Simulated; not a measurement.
Input:

Input:
```yaml
crystal:
  lattice:
    - [3.1507110505, 0.0, 0.0]
    - [-1.5753555252, 2.7285958097, 0.0]
    - [0.0, 0.0, 15.4278512376]
  atoms:
    - { symbol: Ga, position: [0.0, 0.0, 0.9997589466] }
    - { symbol: Ga, position: [0.0, 0.0, 0.4997589466] }
    - { symbol: Ga, position: [0.6666666667, 0.3333333333, 0.8332533862] }
    - { symbol: Ga, position: [0.3333333333, 0.6666666667, 0.3332533862] }
    - { symbol: Ga, position: [0.6666666667, 0.3333333333, 0.166557934] }
    - { symbol: Ga, position: [0.3333333333, 0.6666666667, 0.666557934] }
    - { symbol: N, position: [0.0, 0.0, 0.8746486343] }
    - { symbol: N, position: [0.0, 0.0, 0.3746486343] }
    - { symbol: N, position: [0.6666666667, 0.3333333333, 0.7080795453] }
    - { symbol: N, position: [0.3333333333, 0.6666666667, 0.2080795453] }
    - { symbol: N, position: [0.6666666667, 0.3333333333, 0.0414015536] }
    - { symbol: N, position: [0.3333333333, 0.6666666667, 0.5414015536] }
kpoints:
  mp_grid: { grid: [10, 10, 2] }
  band_path:
    path:
      - [[0.0, 0.0, 0.0], [0.5, 0.0, 0.0], [0.3333333333, 0.3333333333, 0.0], [0.0, 0.0, 0.0], [0.0, 0.0, 0.5], [0.5, 0.0, 0.5], [0.3333333333, 0.3333333333, 0.5], [0.0, 0.0, 0.5]]  # Γ-M-K-Γ-A-L-H-A
      - [[0.5, 0.0, 0.5], [0.5, 0.0, 0.0]]  # L-M
      - [[0.3333333333, 0.3333333333, 0.5], [0.3333333333, 0.3333333333, 0.0]]  # H-K
      - [VBM, CBM]
    npoints: 12
basis: { xc_grid: 2 }
hamiltonian:
  xc: lda
  pseudopotentials: { kind: paw }
scf:
  n_extra_bands: 24
  convergence: { dr2_threshold: 0.0000000001 }
  occupations: { method: fixed }
checkpoint: { write: static.run }
output:
  forces: true
  stress: true
  eigenvalues: true
  cutoff_correction: 700 eV
  dos:
    e_range: [-15.0, 12.0]
    de: 0.05
    nscf_kmesh: { grid: [15, 15, 3] }
    projected: { site_lists: { cell: [Ga, N] } }
```

Output (shortened):

```
Pseudopotential: Ga, paw, valence charge 13
Pseudopotential: N, paw, valence charge 5
Functional definition: SPW92
Crystal: 12 atoms, lattice volume = 132.633 Å³
Basis set: ecut = 420 eV, 2547 PW (Γ), exchange–correlation on 48×48×216 points (8 copies of the dense FFT grid, shifted against one another)
Bands: 78, of which v1, the nominal top of the filled ones, is band 54 counted from 1 (53 counted from 0)
Symmetry: 12 space group operations
Space group: P63mc (ITA 186), of the structure as read, at distance tolerance 5.1e-5 Å
k-points: 28 of 200
SCF iter   1: F=—  HF=-24492.592180 eV  |F-HF|=—  |Δ(HF+E_count)|=         —  Δρ=1.32e-2  dr2=2.20e-1  ethr=1.77e-3  ⟨swp⟩=4.6  Hψ=6648  notcnv=0  defer=605
preconditioner: auto → Resta (q_TF=auto, 2.636 Å⁻¹)
SCF iter   2: F=—  HF=-24492.529241 eV  |F-HF|=—  |Δ(HF+E_count)|=   6.29e-2  Δρ=3.52e-3  dr2=8.55e-3  ethr=2.04e-4  ⟨swp⟩=2.1  Hψ=2901  notcnv=0  defer=616
SCF iter   3: F=—  HF=-24492.526803 eV  |F-HF|=—  |Δ(HF+E_count)|=   2.44e-3  Δρ=1.60e-3  dr2=1.60e-3  ethr=7.91e-6  ⟨swp⟩=2.0  Hψ=2022  notcnv=0  defer=616
SCF iter   4: F=—  HF=-24492.526221 eV  |F-HF|=—  |Δ(HF+E_count)|=   5.82e-4  Δρ=1.32e-4  dr2=1.96e-5  ethr=1.48e-6  ⟨swp⟩=2.0  Hψ=2192  notcnv=0  defer=608
SCF iter   5: F=—  HF=-24492.526223 eV  |F-HF|=—  |Δ(HF+E_count)|=   1.48e-6  Δρ=7.87e-5  dr2=7.53e-6  ethr=1.81e-8  ⟨swp⟩=2.0  Hψ=3182  notcnv=0  defer=514
SCF iter   6: F=—  HF=-24492.526221 eV  |F-HF|=—  |Δ(HF+E_count)|=   1.47e-6  Δρ=1.19e-5  dr2=1.89e-7  ethr=6.97e-9  ⟨swp⟩=2.6  Hψ=2782  notcnv=0  defer=514
SCF iter   7: F=—  HF=-24492.526221 eV  |F-HF|=—  |Δ(HF+E_count)|=   4.65e-8  Δρ=6.59e-6  dr2=4.18e-8  ethr=1.75e-10  ⟨swp⟩=2.0  Hψ=3172  notcnv=0  defer=514
SCF iter   8: F=—  HF=-24492.526221 eV  |F-HF|=—  |Δ(HF+E_count)|=   3.97e-8  Δρ=1.73e-6  dr2=3.07e-9  ethr=3.87e-11  ⟨swp⟩=2.0  Hψ=3170  notcnv=0  defer=514
SCF iter  11: F=-24492.526221 eV  HF=-24492.526221 eV  |F-HF|=1.09e-11  |Δ(HF+E_count)|=  5.46e-11  Δρ=6.42e-8  dr2=4.55e-12  ethr=1.00e-12  ⟨swp⟩=4.0  Hψ=6717  notcnv=0
SCF 1 converged in 11 iterations: F = -24492.526221 eV  dr2 = 4.55e-12
NSCF: frozen V_eff on 28 k-points
NSCF: frozen V_eff on 28 k-points
NSCF: frozen V_eff on 21 k-points
NSCF: frozen V_eff on 3 k-points
NSCF: frozen V_eff on 3 k-points
NSCF: frozen V_eff on 3 k-points
NSCF: frozen V_eff on 3 k-points
NSCF: frozen V_eff on 3 k-points
NSCF: frozen V_eff on 124 k-points
NSCF: frozen V_eff on 54 k-points
SCF converged after 11 iterations
Free energy (F): -24492.526221 eV
Harris-Foulkes:  -24492.526221 eV  (|F-HF|=1.09e-11)
Internal energy: -24492.526221 eV  (E = F + TS)
E sigma→0 (E₀):  -24492.526221 eV
Estimated correction to a cutoff of 700 eV: -0.056013 eV
Fermi energy:    9.826337 eV
--- Per-component energies (eV) ---
  E_band       = -27.446572
  E_kinetic    = 1487.964551
  E_local      = -11562.732435  (includes V_loc(G=0)·N_el)
  E_nonlocal   = 2866.030909
  E_hartree    = 5317.102766
  E_xc         = -769.436405
  E_vxc        = -808.309692  (∫ρ·V_xc dr)
  E_paw        = -12210.047716  (= ΣΔE_a)
  E_vpaw       = -2644.605514  (= ΣTr[D̂ρ^β])
  E_aug_tail   = 0.000040  (compensation charges beyond the density's cutoff)
  E_ewald      = -9632.259076
  E_core_change = 10.851144  (= ΣΔE_core)
  E_smearing   =  0.000000  (= −TS)
  E_closure    = 0.000000  (closes the sum)
  Σ components = -24492.526221   (vs F -24492.526221, Δ=0.00e0)
  [band-id]    e_kinetic+e_local+e_nonlocal+2·e_hartree+e_vxc+e_vpaw+e_augmentation_tail = -27.446608   (vs E_band -27.446572, Δ=-3.64e-5)
--- Forces (eV/Å), atoms counted from 1 ---
  atom   1  Ga     0.00000000     0.00000000     0.00001693
  atom   2  Ga     0.00000000     0.00000000     0.00001693
  atom   3  Ga     0.00000000     0.00000000    -0.00027166
  atom   4  Ga     0.00000000     0.00000000    -0.00027166
  atom   5  Ga     0.00000000     0.00000000     0.00009458
  atom   6  Ga     0.00000000     0.00000000     0.00009458
  atom   7  N      0.00000000     0.00000000     0.00007202
  atom   8  N      0.00000000     0.00000000     0.00007202
  atom   9  N      0.00000000     0.00000000     0.00003959
  atom  10  N      0.00000000     0.00000000     0.00003959
  atom  11  N      0.00000000     0.00000000     0.00004857
  atom  12  N      0.00000000     0.00000000     0.00004857
  max |Σ_I F_I| component: 4.30e-8 eV/Å
--- Stress (GPa, compression-positive) ---
       -0.001579       0.000000       0.000000
        0.000000      -0.001579       0.000000
        0.000000       0.000000      -0.004161
  P = ⅓ Tr σ = -0.0024 GPa (-0.024 kbar)
--- Band table (eV; the first three rows and the last of 28) ---
  k-point 0: bands = ["-6.2980", "-5.9999", "-5.9775", "-5.4975", "-5.4790", "-5.3402", "-3.8029", "-3.7995", "-3.7995", "-3.7866", "-3.7866", "-3.7531", "-3.7531", "-3.7410", "-3.7410", "-3.7098", "-3.7098", "-3.7086", "-3.7086", "-3.6873", "-3.6681", …
  k-point 1: bands = ["-6.2139", "-6.2139", "-5.7094", "-5.7094", "-5.3727", "-5.3727", "-3.7940", "-3.7940", "-3.7940", "-3.7940", "-3.7783", "-3.7783", "-3.7459", "-3.7459", "-3.7459", "-3.7459", "-3.7094", "-3.7094", "-3.7094", "-3.7094", "-3.4759", …
  k-point 2: bands = ["-6.1926", "-5.9124", "-5.8905", "-5.4539", "-5.4353", "-5.3126", "-3.7909", "-3.7843", "-3.7704", "-3.7698", "-3.7695", "-3.7435", "-3.7358", "-3.7338", "-3.7199", "-3.7038", "-3.7024", "-3.6890", "-3.6866", "-3.6579", "-3.6370", …
  k-point 27: bands = ["-5.2352", "-5.2352", "-5.1904", "-5.1904", "-5.1715", "-5.1715", "-3.7297", "-3.7297", "-3.6818", "-3.6818", "-3.6457", "-3.6457", "-3.5985", "-3.5985", "-3.5778", "-3.5778", "-3.5706", "-3.5706", "-3.5132", "-3.5132", "-3.5008", …
```

Cost: around 4 core-minutes (rough) on shared cores.

Space group P6_3mc. The cell is a constructed one: a structure type filled with these elements. Its sites differ from those of the usual phase in this space group: another stacking or structure type. Symmetry was held in the LDA relaxation; phonons on a q-mesh show no instability. Spin–orbit coupling is left out wherever it is not named.

Potentials: the later of the program's two PAW sets.

The program is a plane-wave DFT code.
